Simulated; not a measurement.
According to plane-wave PAW PBE, FeP₄ in the orthorhombic phase (C222_1; Fe on 4b, P on 8c, P on 8c) relaxes to a = 5.011 Å, b = 10.240 Å, c = 5.537 Å. Fe has 6 nearest neighbours from 2.17 Å (octahedral). Against the elements it lies at -0.40 eV/atom, with no fitted shifts.

The Kohn–Sham gap is 0.81 eV (indirect). Electrons at the band edge weigh 0.36, 0.60, 1.2 mₑ (principal values). The hole mass is 0.44, 0.67, 1.1 mₑ (principal values).

The bulk modulus is 140 GPa.

The first step of the workflow began from a Materials Project structure, measured or hypothetical; the Crystallography Open Database files this formula in space group No. 20, but the cells were not matched. Its standing as an ambient phase is unchecked. The cell was relaxed with PBE under the symmetry of its start; whether a distortion lowers the energy is not shown. No spin polarisation was allowed. The references are the lowest solids computed at this level, not always the standard phases.

Potentials: the later of the program's two PAW sets.
